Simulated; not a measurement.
Input:

Input:
```yaml
crystal:
  lattice:
    - [10.1674746845, 0.0, 0.0]
    - [0.0, 10.1674746845, 0.0]
    - [0.0, 0.0, 5.1939841498]
  atoms:
    - { symbol: Ta, position: [0.6460591437, 0.5186957488, 0.274297777] }
    - { symbol: Ta, position: [0.9813042512, 0.1460591437, 0.774297777] }
    - { symbol: Ta, position: [0.3539408563, 0.4813042512, 0.274297777] }
    - { symbol: Ta, position: [0.0186957488, 0.8539408563, 0.774297777] }
    - { symbol: Ta, position: [0.8539408563, 0.9813042512, 0.225702223] }
    - { symbol: Ta, position: [0.5186957488, 0.3539408563, 0.725702223] }
    - { symbol: Ta, position: [0.1460591437, 0.0186957488, 0.225702223] }
    - { symbol: Ta, position: [0.4813042512, 0.6460591437, 0.725702223] }
    - { symbol: Ta, position: [0.085869392, 0.3996313179, 0.0312497731] }
    - { symbol: Ta, position: [0.1003686821, 0.585869392, 0.5312497731] }
    - { symbol: Ta, position: [0.914130608, 0.6003686821, 0.0312497731] }
    - { symbol: Ta, position: [0.8996313179, 0.414130608, 0.5312497731] }
    - { symbol: Ta, position: [0.414130608, 0.1003686821, 0.4687502269] }
    - { symbol: Ta, position: [0.3996313179, 0.914130608, 0.9687502269] }
    - { symbol: Ta, position: [0.585869392, 0.8996313179, 0.4687502269] }
    - { symbol: Ta, position: [0.6003686821, 0.085869392, 0.9687502269] }
    - { symbol: Ta, position: [0.8129017005, 0.7136392031, 0.514282662] }
    - { symbol: Ta, position: [0.7863607969, 0.3129017005, 0.014282662] }
    - { symbol: Ta, position: [0.1870982995, 0.2863607969, 0.514282662] }
    - { symbol: Ta, position: [0.2136392031, 0.6870982995, 0.014282662] }
    - { symbol: Ta, position: [0.6870982995, 0.7863607969, 0.985717338] }
    - { symbol: Ta, position: [0.7136392031, 0.1870982995, 0.485717338] }
    - { symbol: Ta, position: [0.3129017005, 0.2136392031, 0.985717338] }
    - { symbol: Ta, position: [0.2863607969, 0.8129017005, 0.485717338] }
    - { symbol: Si, position: [0.7949517349, 0.9695065663, 0.7191911879] }
    - { symbol: Si, position: [0.5304934337, 0.2949517349, 0.2191911879] }
    - { symbol: Si, position: [0.2050482651, 0.0304934337, 0.7191911879] }
    - { symbol: Si, position: [0.4695065663, 0.7050482651, 0.2191911879] }
    - { symbol: Si, position: [0.7050482651, 0.5304934337, 0.7808088121] }
    - { symbol: Si, position: [0.9695065663, 0.2050482651, 0.2808088121] }
    - { symbol: Si, position: [0.2949517349, 0.4695065663, 0.7808088121] }
    - { symbol: Si, position: [0.0304934337, 0.7949517349, 0.2808088121] }
kpoints:
  mp_grid: { grid: [4, 4, 8] }
  band_path:
    path:
      - [[0.0, 0.0, 0.0], [0.0, 0.5, 0.0], [0.5, 0.5, 0.0], [0.0, 0.0, 0.0], [0.0, 0.0, 0.5], [0.0, 0.5, 0.5], [0.5, 0.5, 0.5], [0.0, 0.0, 0.5]]  # Γ-X-M-Γ-Z-R-A-Z
      - [[0.0, 0.5, 0.0], [0.0, 0.5, 0.5]]  # X-R
      - [[0.5, 0.5, 0.0], [0.5, 0.5, 0.5]]  # M-A
    npoints: 7
hamiltonian:
  xc: r2scan
  pseudopotentials: { kind: paw }
scf:
  n_extra_bands: 40
  convergence: { dr2_threshold: 0.0000000001 }
  occupations: { method: gaussian, width: 0.05 }
checkpoint: { write: metal.run }
output:
  forces: true
  stress: true
  eigenvalues: true
  cutoff_correction: 700 eV
  dos:
    e_range: [-15.0, 12.0]
    de: 0.05
    nscf_kmesh: { grid: [6, 6, 12] }
    projected: { site_lists: { cell: [Si, Ta] } }
```

Output (shortened):

```
Pseudopotential: Ta, paw, valence charge 13
Pseudopotential: Si, paw, valence charge 4
Functional definition: r2SCAN
Crystal: 32 atoms, lattice volume = 536.941 Å³
Basis set: ecut = 500 eV, 13679 PW (Γ), exchange–correlation on 300×300×160 points (64 copies of the dense FFT grid, shifted against one another)
Bands: 212, of which v1, the nominal top of the filled ones, is band 172 counted from 1 (171 counted from 0)
Symmetry: 8 space group operations
Space group: P42/n (ITA 86), of the structure as read, at distance tolerance 8.1e-5 Å
k-points: 30 of 128
SCF iter   1: F=—  HF=-243791.168835 eV  |F-HF|=—  |Δ(HF+E_count)|=         —  Δρ=7.29e-3  dr2=2.35e-1  dr2_τ=5.43e-1  ethr=1.77e-3  ⟨swp⟩=6.4  Hψ=25758  notcnv=0  defer=328
preconditioner: auto → Kerker (q_TF=auto, 2.533 Å⁻¹)
SCF iter   2: F=—  HF=-243791.624542 eV  |F-HF|=—  |Δ(HF+E_count)|=   4.56e-1  Δρ=4.72e-3  dr2=8.51e-2  dr2_τ=6.91e-3  ethr=6.83e-5  ⟨swp⟩=3.0  Hψ=12672  notcnv=0  defer=971
SCF iter   3: F=—  HF=-243791.640301 eV  |F-HF|=—  |Δ(HF+E_count)|=   1.58e-2  Δρ=9.82e-4  dr2=7.31e-3  dr2_τ=1.79e-3  ethr=2.47e-5  ⟨swp⟩=2.0  Hψ=7669  notcnv=0  defer=971
SCF iter   4: F=—  HF=-243791.640283 eV  |F-HF|=—  |Δ(HF+E_count)|=   1.80e-5  Δρ=2.57e-4  dr2=4.31e-4  dr2_τ=5.23e-5  ethr=2.13e-6  ⟨swp⟩=2.0  Hψ=7672  notcnv=0  defer=971
SCF iter   5: F=—  HF=-243791.640359 eV  |F-HF|=—  |Δ(HF+E_count)|=   7.59e-5  Δρ=7.25e-5  dr2=3.44e-5  dr2_τ=2.99e-6  ethr=1.25e-7  ⟨swp⟩=2.0  Hψ=7193  notcnv=0  defer=971
SCF iter   6: F=—  HF=-243791.640362 eV  |F-HF|=—  |Δ(HF+E_count)|=   2.73e-6  Δρ=1.68e-5  dr2=2.09e-6  dr2_τ=1.53e-7  ethr=1.00e-8  ⟨swp⟩=2.0  Hψ=7717  notcnv=0  defer=971
SCF iter   7: F=—  HF=-243791.639221 eV  |F-HF|=—  |Δ(HF+E_count)|=   1.14e-3  Δρ=5.92e-6  dr2=3.68e-7  dr2_τ=5.92e-8  ethr=6.09e-10  ⟨swp⟩=2.0  Hψ=9490  notcnv=0  defer=971
SCF iter   8: F=—  HF=-243791.639221 eV  |F-HF|=—  |Δ(HF+E_count)|=   1.01e-8  Δρ=2.04e-6  dr2=4.36e-8  dr2_τ=7.59e-9  ethr=1.07e-10  ⟨swp⟩=2.0  Hψ=7440  notcnv=0  defer=971
SCF iter  10: F=-243791.639221 eV  HF=-243791.639221 eV  |F-HF|=5.82e-11  |Δ(HF+E_count)|=  1.46e-10  Δρ=9.23e-8  dr2=6.61e-11  dr2_τ=2.12e-12  ethr=1.00e-12  ⟨swp⟩=13.4  Hψ=30342  notcnv=0
SCF 1 converged in 10 iterations: F = -243791.639221 eV  dr2 = 6.61e-11
NSCF: frozen V_eff on 66 k-points
NSCF: frozen V_eff on 77 k-points
SCF converged after 10 iterations
Free energy (F): -243791.639221 eV
Harris-Foulkes:  -243791.639221 eV  (|F-HF|=5.82e-11)
Internal energy: -243791.618595 eV  (E = F + TS)
E sigma→0 (E₀):  -243791.628908 eV
Entropy (-TS):   -0.020626 eV (-0.645 meV/atom)
Estimated correction to a cutoff of 700 eV: -0.080678 eV
Fermi energy:    17.360935 eV
--- Per-component energies (eV) ---
  E_band       = -2943.879297
  E_kinetic    = 9152.147091
  E_local      = -14818.272730  (includes V_loc(G=0)·N_el)
  E_nonlocal   = 546.521067
  E_hartree    = 5278.719857
  E_xc         = -5337.274575
  E_vxc        = -5752.273048  (∫ρ·V_xc dr)
  E_paw        = -206308.232697  (= ΣΔE_a)
  E_vpaw       = -2912.894627  (= ΣTr[D̂ρ^β])
  E_aug_tail   = 0.001938  (compensation charges beyond the density's cutoff)
  E_vtau       = 283.451241  (kinetic-family band-sum trace: ∫τ·v_τ [+ j·A + Jᵃ·Aᵃ] dr)
  E_ewald      = -32286.466356
  E_core_change = -18.762190  (= ΣΔE_core)
  E_smearing   = -0.020626  (= −TS)
  E_closure    = 0.000000  (closes the sum)
  Σ components = -243791.639221   (vs F -243791.639221, Δ=0.00e0)
  [band-id]    e_kinetic+e_local+e_nonlocal+2·e_hartree+e_vxc+e_vpaw+e_augmentation_tail+e_vtau = -2943.879355   (vs E_band -2943.879297, Δ=-5.84e-5)
--- Forces (eV/Å), atoms counted from 1 ---
  atom   1  Ta    -0.00030683    -0.00090883     0.00026465
  atom   2  Ta     0.00090883    -0.00030683     0.00026465
  atom   3  Ta     0.00030683     0.00090883     0.00026465
  atom   4  Ta    -0.00090883     0.00030683     0.00026465
  atom   5  Ta     0.00030683     0.00090883    -0.00026465
  atom   6  Ta    -0.00090883     0.00030683    -0.00026465
  atom   7  Ta    -0.00030683    -0.00090883    -0.00026465
  atom   8  Ta     0.00090883    -0.00030683    -0.00026465
  atom   9  Ta     0.00034008     0.00055536    -0.00020136
  atom  10  Ta    -0.00055536     0.00034008    -0.00020136
  atom  11  Ta    -0.00034008    -0.00055536    -0.00020136
  atom  12  Ta     0.00055536    -0.00034008    -0.00020136
  atom  13  Ta    -0.00034008    -0.00055536     0.00020136
  atom  14  Ta     0.00055536    -0.00034008     0.00020136
  atom  15  Ta     0.00034008     0.00055536     0.00020136
  atom  16  Ta    -0.00055536     0.00034008     0.00020136
  atom  17  Ta    -0.00130183    -0.00032580     0.00077728
  atom  18  Ta     0.00032580    -0.00130183     0.00077728
  atom  19  Ta     0.00130183     0.00032580     0.00077728
  atom  20  Ta    -0.00032580     0.00130183     0.00077728
  atom  21  Ta     0.00130183     0.00032580    -0.00077728
  atom  22  Ta    -0.00032580     0.00130183    -0.00077728
  atom  23  Ta    -0.00130183    -0.00032580    -0.00077728
  atom  24  Ta     0.00032580    -0.00130183    -0.00077728
  atom  25  Si     0.00017099    -0.00303667    -0.00006151
  atom  26  Si     0.00303667     0.00017099    -0.00006151
  atom  27  Si    -0.00017099     0.00303667    -0.00006151
  atom  28  Si    -0.00303667    -0.00017099    -0.00006151
  atom  29  Si    -0.00017099     0.00303667     0.00006151
  atom  30  Si    -0.00303667    -0.00017099     0.00006151
  atom  31  Si     0.00017099    -0.00303667     0.00006151
  atom  32  Si     0.00303667     0.00017099     0.00006151
  max |Σ_I F_I| component: 5.64e-18 eV/Å
--- Stress (GPa, compression-positive) ---
       -0.001469       0.000000       0.000000
        0.000000      -0.001469       0.000000
        0.000000       0.000000      -0.007946
  P = ⅓ Tr σ = -0.0036 GPa (-0.036 kbar)
--- Band table (eV; the first three rows and the last of 30) ---
  k-point 0: bands = ["-52.1122", "-52.1072", "-52.0909", "-52.0884", "-52.0845", "-52.0845", "-52.0831", "-52.0831", "-51.9778", "-51.9723", "-51.9514", "-51.9484", "-51.9132", "-51.9132", "-51.9029", "-51.9029", "-51.8703", "-51.8624", "-51.8600", …
  k-point 1: bands = ["-52.1115", "-52.1069", "-52.0913", "-52.0890", "-52.0846", "-52.0846", "-52.0830", "-52.0830", "-51.9765", "-51.9713", "-51.9519", "-51.9493", "-51.9122", "-51.9122", "-51.9028", "-51.9028", "-51.8697", "-51.8621", "-51.8604", …
  k-point 2: bands = ["-52.1096", "-52.1060", "-52.0922", "-52.0906", "-52.0847", "-52.0847", "-52.0827", "-52.0827", "-51.9728", "-51.9685", "-51.9535", "-51.9518", "-51.9095", "-51.9095", "-51.9024", "-51.9024", "-51.8681", "-51.8616", "-51.8613", …
  k-point 29: bands = ["-52.1059", "-52.1045", "-52.0948", "-52.0921", "-52.0841", "-52.0841", "-52.0834", "-52.0834", "-51.9613", "-51.9613", "-51.9603", "-51.9603", "-51.9050", "-51.9046", "-51.9031", "-51.9021", "-51.8639", "-51.8626", "-51.8626", …
```

Cost: about 29 core-minutes (a rough figure) on shared cores.

Space group P4_2/n. The first step of the workflow began from a Materials Project structure, measured or hypothetical; the Crystallography Open Database copy checked does not list it. Whether it is the stable phase at ambient conditions was not checked. Symmetry was held in the r²SCAN relaxation; its stability against distortions is not shown here. The run is not spin-polarised. Spin–orbit coupling is left out wherever it is not named.

Potentials: the later of the program's two PAW sets.

The program is a plane-wave DFT code.
